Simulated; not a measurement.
MoN4Si2:
```yaml
crystal:
  lattice:
    - [2.90947, 0.00000, 0.00000]
    - [-1.45473, 2.51967, 0.00000]
    - [0.00000, 0.00000, 40.00000]
  atoms:
    - { symbol: N, position: [0.33333, 0.66667, 0.41245] }
    - { symbol: Si, position: [0.66667, 0.33333, 0.42515] }
    - { symbol: N, position: [0.66667, 0.33333, 0.46885] }
    - { symbol: Mo, position: [0.00000, 0.00000, 0.50000] }
    - { symbol: N, position: [0.66667, 0.33333, 0.53115] }
    - { symbol: Si, position: [0.66667, 0.33333, 0.57485] }
    - { symbol: N, position: [0.33333, 0.66667, 0.58755] }
```
Free-standing layer in the xy plane with vacuum along z and no interaction between images.

Relaxed with PBE. Special points in fractions of this cell's reciprocal vectors: Γ (0.000, 0.000, 0.000); M (0.500, 0.000, 0.000); K (0.333, 0.333, 0.000).

Problem. List the band energies nearest the valence-band maximum at these points for plane-wave PAW PBE.

Solution. In eV from the valence-band maximum; about four levels below and three above (degenerate sets whole), none deeper than 8.9 eV; points with the same levels are listed once.

```json
[
 {"k": "Γ", "below": "-2.54 -2.54 -2.31 0.00", "above": "2.78 2.78 3.10 3.10"},
 {"k": "M", "below": "-2.72 -1.95 -1.90 -1.01", "above": "2.40 2.86 3.08"},
 {"k": "K", "below": "-2.97 -2.57 -2.20 -0.32", "above": "1.73 4.00 4.91"}
]
```

Space group P-6m2 (MA2Z4 (prismatic core, outer Z over the empty site)-type). The layer was typed in or built on a layer type; whether it exists free-standing was not checked. The PBE relaxation kept the symmetry of its start; its stability against distortions is not shown here. No spin polarisation was allowed. Scalar-relativistic: spin–orbit coupling is off unless named, which matters more the heavier the elements.

Potentials: the earlier of the program's two PAW sets.
